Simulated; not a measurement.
A starting guess for Rh:

```yaml
crystal:
  lattice:
    - [0.00000, 1.90000, 1.90000]
    - [1.90000, 0.00000, 1.90000]
    - [1.90000, 1.90000, 0.00000]
  atoms:
    - { symbol: Rh, position: [0.00000, 0.00000, 0.00000] }
```

What pressure does DFT-PBE+D3(BJ) with PAW potentials find here?

-1.5 GPa.

Cell and atoms are relaxed under the start's symmetry. What changes?

The volume shrinks by 0.5 % and the energy changes by 0 meV/atom; space group Fm-3m. Structure at the end of this first relaxation, on a 15×15×15 k-mesh:
```yaml
crystal:
  lattice:
    - [0.00000, 1.89665, 1.89665]
    - [1.89665, 0.00000, 1.89665]
    - [1.89665, 1.89665, 0.00000]
  atoms:
    - { symbol: Rh, position: [0.00000, 0.00000, 0.00000] }
```

Symmetry was held in the PBE+D3(BJ) relaxation. No spin polarisation was allowed. The pairwise dispersion correction was not fitted to metals.

Potentials: the later of the program's two PAW sets.
